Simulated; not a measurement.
**NaTl-type AcAl**

Computed with an electronic-structure code (plane waves, PAW, 600 eV cutoff): PBEsol, scalar-relativistic, no spin polarisation, 8×8×8 k-mesh, Gaussian smearing of 0.05 eV; PAW files: the program's generated set soft_2.

```xyz
4
Lattice="0.0000 3.8661 3.8661 3.8661 0.0000 3.8661 3.8661 3.8661 0.0000" Properties=species:S:1:pos:R:3 pbc="T T T"
Ac    5.7991    5.7991    5.7991
Ac    3.8661    3.8661    3.8661
Al    0.0000    0.0000    0.0000
Al    1.9330    1.9330    1.9330
```

The structure was built from a prototype; whether the compound forms in it isn't claimed.

The cell above was scaled in volume, its shape and atoms being fixed by the lattice's symmetry. Energies are counted from the cell above.

```
V (Å³/atom)  ΔE (meV/atom)  P (GPa)
      27.74            6.4      1.8
      28.31            1.5      0.9
      28.89            0.0      0.0
      29.47            1.4     -0.8
      30.05            5.6     -1.5
```

Problem. What do the points give for the equilibrium volume, the bulk modulus and its pressure derivative (third-order Birch–Murnaghan)?

Solution. V0 = 28.89 Å³/atom, B0 = 42 GPa, B0′ = 4.0.

B0·V0 = 41.6 GPa × 28.89 Å³ = 7.49 eV/atom sets the scale: near the minimum ΔE ≈ ½ B0 V0 x², with x = V/V0 − 1, and a pressure of 0.4 GPa squeezes the volume by about 1 %. At the ends of the curve: x = −4.0 % predicts 6.0 meV/atom and the run gives 6.4; x = +4.0 % predicts 6.0 meV/atom and the run gives 5.6. Compression costs more and expansion less than the parabola says, since the crystal stiffens as it shrinks; B0′ measures that.

Scalar-relativistic only: spin–orbit splittings of the heavy atoms' levels are missing. A displaced or strained copy of the relaxed cell lay 1.4 meV/atom lower, so the structure isn't a true minimum at this level, unless the mesh, which matters in a metal, makes it so.

Cost: 6 of the runs behind this (PBEsol single point; inputs of 4 atoms) took 7.1 to 32 s of wall time each (median 10 s), on 4 threads (processor not recorded). Launch command: `dft run input.yaml --threads 4 --pin off --max-ram 4096MiB --backend cpu --events-out ev --progress --plain --runs-dir out`. The program was a development build.
